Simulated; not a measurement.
## Profile along the La–Tl line in La3Tl (Cu3Au type)

La3Tl (Cu3Au type)

Space group Pm-3m (No. 221); a = b = c = 5.084 Å, α = β = γ = 90.00°

```json
[
 {"atom": "La", "site": "3c", "symmetry": "4/mm.m", "x": "0.0000", "y": "0.5000", "z": "0.5000"},
 {"atom": "Tl", "site": "1a", "symmetry": "m-3m", "x": "0.0000", "y": "0.0000", "z": "0.0000"}
]
```

Fields along a shortest La–Tl line of a {110} plane (3.59 Å), from La to Tl, interpolated on the slice's grid (step about 0.2 Å). Level of theory: PBE (plane waves to 420 eV, PAW, scalar-relativistic). k mesh 9×9×9. Near the nuclei the fields are pseudised (PAW); where an atom keeps semicore shells as valence, they peak there. La3Tl is run without spin polarisation. La3Tl was relaxed with its symmetry unable to fall. Spin-orbit coupling is left out, though Tl is heavy.

```
distance from La (Å)  valence electron density (e/Å³)  electron localisation function
--------------------  -------------------------------  ------------------------------
0.00                                             1.33                               x
0.36                                             1.51                               x
0.72                                             1.53                            0.82
1.08                                             0.59                            0.68
1.44                                             0.17                            0.16
1.79                                             0.12                            0.21
2.15                                             0.18                            0.35
2.51                                             0.51                            0.35
2.87                                             1.98                            0.32
3.23                                             5.77                               x
3.59                                             9.18                               x
```

x: too close to a nucleus for the ELF to mean much.

Density on the La–Tl line (3.59 Å) at its density minimum, 1.7 Å from La: 0.12 e/Å³. ELF at that point: 0.2.
